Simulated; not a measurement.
Ge2BSb:
```
CELL_PARAMETERS angstrom
      1.88179     1.08645     6.58512
     -1.88179     1.08645     6.58512
      0.00000    -2.17290     6.58512
ATOMIC_POSITIONS crystal
  B  0.00843 0.00843 0.00843
  Sb 0.89206 0.89206 0.89206
  Ge 0.48831 0.48831 0.48831
  Ge 0.36116 0.36116 0.36116
```

Relaxed with PBEsol. Special points in fractions of this cell's reciprocal vectors: Γ (0.000, 0.000, 0.000); T (0.500, 0.500, 0.500); H2 (0.815, 0.185, 0.500); H0 (0.500, -0.185, 0.185); L (0.500, 0.000, 0.000); S0 (0.342, -0.342, 0.000); S2 (0.658, 0.000, 0.342); F (0.500, 0.000, 0.500).

Task: List the band energies nearest the Fermi level at these points for PBEsol (plane waves, PAW).

Result: In eV from the Fermi level; about four levels below and three above (degenerate sets whole), none deeper than 8.9 eV; points with the same levels are listed once.

```tsv
k	below	above
Γ	-8.34 -1.09 -1.09 -0.40	0.56 0.56 0.66
T	-0.84 -0.84 -0.05 -0.05	1.58 2.53 3.58 3.58
H2	-4.83 -4.26 -2.84 -2.71	0.65 1.41 3.60
L	-4.33 -4.10 -2.51 -1.95	1.65 2.05 2.69
S0	-4.95 -4.20 -3.07 -2.60	0.54 2.29 2.70
F	-2.97 -1.62 -1.14 -0.49	0.33 1.42 3.51
```

Space group R3m. The start of the workflow was typed in or built on a structure type; neither database checked (COD, Materials Project) lists it. Whether it is the stable phase at ambient conditions was not checked. Symmetry was held in the PBEsol relaxation; whether a distortion lowers the energy is not shown. The volume moved by 17 % from the start of the relaxation. Its formation energy is positive at this level, so the cell may be metastable or incomplete. Scalar-relativistic: spin–orbit coupling is off unless named, which matters more the heavier the elements.

Potentials: the earlier of the program's two PAW sets. The files were generated under PBE; for other functionals the program regenerates the frozen cores, and for LDA and PBEsol the local potential too.
